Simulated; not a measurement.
This run works on a generated trial structure, not on a known crystal.

Input and command of a plane-wave DFT calculation:

```yaml
crystal:
  lattice:
    - [4.33459916, 0.0, 0.0]
    - [-2.16729958, 3.75387299, 0.0]
    - [0.0, 0.0, 6.13346847]
  atoms:
    - { symbol: Ta, position: [0.33333333, 0.66666667, 0.76627737] }
    - { symbol: Ta, position: [0.66666667, 0.33333333, 0.23372263] }
    - { symbol: Ta, position: [0.33333333, 0.66666667, 0.12930709] }
    - { symbol: Ta, position: [0.66666667, 0.33333333, 0.87069291] }
    - { symbol: "N", position: [0.73426561, 0.0, 0.5] }
    - { symbol: "N", position: [0.0, 0.73426561, 0.5] }
    - { symbol: "N", position: [0.26573439, 0.26573439, 0.5] }
basis:
  ecutwfc: 420
kpoints:
  mp_grid: { grid: [6, 6, 4] }
hamiltonian:
  xc: pbe
scf:
  occupations: { method: gaussian, width: 0.1 }
  lower_state_search: "off"
output:
  forces: true
  stress: true
  eigenvalues: true
relax:
  adjacent_minimum: "off"
  f_tol: 0.04
  max_steps: 70
  cell: { stress_tol: 0.4 }
```

```bash
dft run input.yaml --threads 1 --pin off --max-ram 2560MiB --backend cpu --events-out ev --progress --plain --runs-dir out
```

Processor: Intel(R) Xeon(R) 6975P-C (Granite Rapids), 1 thread, on a host shared with other jobs.

Q: How long does it run, and how much memory does it take?

A: About 100 s, peak memory 0.48 GiB. It solves 41 bands at 24 k points (after reduction by symmetry) with about 2689 plane waves (on the last cell), in 135 SCF iterations over 20 ionic steps.
